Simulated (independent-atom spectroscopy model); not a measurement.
**Angle-resolved photoemission from 0.9 nm NbN on GaN**

Calculated: angle-resolved photoelectron peak ratio of a uniform film on a substrate, with effective attenuation lengths from TPP-2M inelastic mean free paths (nominal band gaps) corrected for elastic scattering by the single-scattering albedo, Dirac-Hartree-Slater cross sections, magic-angle geometry in the dipole approximation. Angles are from the surface normal. Film NbN (7.99 g/cm³) on GaN (6.15 g/cm³), photon energy 1486.7 eV, peaks Nb 3p3/2 (film) and Ga 2p3/2 (substrate).

Attenuation lengths: 1.49 nm for the film peak in the film, 0.622 nm for the substrate peak in the film and 0.707 nm in the substrate.

The ratio is R = R∞·[1 − exp(−d/(L_f cos θ))]/exp(−d/(L_s cos θ)), with L_f and L_s the first two lengths and R∞ = 0.5597 the ratio of the bulk signals, which holds the third.

| emission angle (°) | film/substrate ratio |
| --- | --- |
| 0 | 1.08 |
| 10 | 1.12 |
| 20 | 1.24 |
| 30 | 1.50 |
| 40 | 2.02 |
| 45 | 2.49 |
| 50 | 3.25 |
| 55 | 4.55 |
